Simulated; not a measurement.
The relaxed structure here is a generated cell of Cr: the first start was made by placing the elements on the sites of a structure type, and the end was not matched to a known phase here, so it may be hypothetical. Known forms of Cr include space group No. 229.

One stationary structure of Cr. Space group Pnma (No. 62). All values below come from PBE (plane waves to 420 eV, PAW, scalar-relativistic).

```cif
data_Cr4
_chemical_formula_sum 'Cr4'
_space_group_name_H-M_alt 'P 1'
_space_group_IT_number 1
_cell_length_a 4.71113
_cell_length_b 4.17708
_cell_length_c 2.38866
_cell_angle_alpha 90.000
_cell_angle_beta 90.000
_cell_angle_gamma 90.000
loop_
_space_group_symop_operation_xyz
  'x, y, z'
loop_
_atom_site_label
_atom_site_type_symbol
_atom_site_fract_x
_atom_site_fract_y
_atom_site_fract_z
_atom_site_occupancy
Cr1 Cr 0.37946 0.75000 0.86879 1
Cr2 Cr 0.87946 0.75000 0.63121 1
Cr3 Cr 0.62054 0.25000 0.13121 1
Cr4 Cr 0.12054 0.25000 0.36879 1
```

```yaml
volume_per_atom: 11.75 Å³
band_gap: no gap (metallic)
Density of states at the Fermi level: about 1.1 states/eV/atom (0.05 eV Fermi–Dirac broadening, 10×11×19 k-mesh)
shortest_distances: Cr–Cr 2.39 Å
k-mesh: 10×11×19
```

No spin polarisation in the result. A magnetic state may lie lower.

The run could not lose the symmetry of its start: the end is stationary, and may be a saddle point rather than a minimum.

It was reached from a disturbed copy of a Fd-3m (No. 227) cell (diamond type), against which it lies -1.97 eV/atom.
